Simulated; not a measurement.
# Relaxing TeAu

Theory: DFT PBEsol, scalar-relativistic, plane waves, PAW. Run with 420 eV cutoff, 12×12×12 k-mesh, Gaussian smearing of 0.10 eV, no spin polarisation.

What was changed in AgO: Ag → Au, O → Te on all its sites, cell and atoms relaxed.

A cell with an odd number of electrons and no spin polarisation is a metal by construction and may be lower with spin. Spin–orbit coupling is left out, which can shift energies with elements as heavy as these.

Command:

```bash
dft run input.yaml --threads 1 --pin off --max-ram 2560MiB --backend cpu --events-out ev --progress --plain --runs-dir out
```

Input:

```yaml
crystal:
  lattice:
    - [0.0, 3.0854073675, 3.0854073675]
    - [3.0854073675, 0.0, 3.0854073675]
    - [3.0854073675, 3.0854073675, 0.0]
  atoms:
    - { symbol: Au, position: [0.0, 0.0, 0.0] }
    - { symbol: Te, position: [0.75, 0.75, 0.75] }
basis:
  ecutwfc: 420
kpoints:
  mp_grid: { grid: [12, 12, 12] }
hamiltonian:
  xc: pbesol
scf:
  occupations: { method: gaussian, width: 0.1 }
output:
  forces: true
  stress: true
  eigenvalues: true
relax:
  adjacent_minimum: "off"
  f_tol: 0.01
  max_steps: 60
  cell: { stress_tol: 0.1 }
```

F is the free energy. Steps run on the plane waves of an earlier cell, but the last one, and at times one on the way, on a freshly chosen basis, so a repeated geometry can differ a little in energy.

Steps:

```
step F − F(1) (eV) largest force component (eV/Å) V (Å³/atom) P (GPa)
   1         0.0000                           0.000       29.372    -0.26
   2        -0.0001                           0.000       29.163     0.23
   3        -0.0002                           0.000       29.262     0.00
   4        -0.0002                           0.000       29.262     0.00
```

Relaxed structure:

```cif
data_structure
_symmetry_space_group_name_H-M 'P 1'
_symmetry_Int_Tables_number 1
_cell_length_a 4.3579
_cell_length_b 4.3579
_cell_length_c 4.3579
_cell_angle_alpha 60.000
_cell_angle_beta 60.000
_cell_angle_gamma 60.000
_cell_volume 58.52
loop_
_atom_site_label
_atom_site_type_symbol
_atom_site_fract_x
_atom_site_fract_y
_atom_site_fract_z
_atom_site_occupancy
Au1 Au 0.00000 0.00000 0.00000 1
Te1 Te 0.75000 0.75000 0.75000 1
```

The structure is cubic, space group F-43m (No. 216). The conventional cell has a = 6.163 Å, b = 6.163 Å, c = 6.163 Å, α = 90.00°, β = 90.00°, γ = 90.00°. Au (site symmetry -43m) has 4 Te at 2.67 Å as nearest neighbours. Around Te (site symmetry -43m) lie 4 Au at 2.67 Å.

The run converged. The run took 31 s on 1 thread of Arm Neoverse V2, on a shared host, peak memory 0.4 GiB.